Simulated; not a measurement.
TiO2 (anatase, I4_1/amd) at seven volumes, r²SCAN in a plane-wave PAW code, shape and atoms relaxed at each. One row is withheld.

```csv
V (Å³/atom),P (GPa),gap on the k-mesh (eV)
10.373,19.76,2.39
10.715,?,?
11.056,5.99,2.52
11.398,-0.01,2.54
11.740,-5.39,2.54
12.082,-10.19,2.53
12.424,-14.39,2.50
```

Task: Fit the shown pressures and predict the withheld one.

Result: P = (3/2)B₀(x^(7/2) − x^(5/2))[1 + (3/4)(B′ − 4)(x − 1)] with x = (V₀/V)^(2/3). Least squares on the six rows gives V₀ = 11.398 Å³/atom, B₀ = 187 GPa, B′ = 2.52. At V = 10.715, x = 1.0421 and P = 12.47 GPa. The run itself gave 12.57 GPa.

Task: Do the same for the gap.

Result: A parabola in y = ln(V/V₀) gives E_g = 2.54 + (0.5)y + (-11)y² eV; at y = -0.0618 that is 2.47 eV. The run gave 2.47 eV.

The cell was relaxed with r²SCAN under the symmetry of its start. The run is not spin-polarised.

Potentials: the later of the program's two PAW sets.
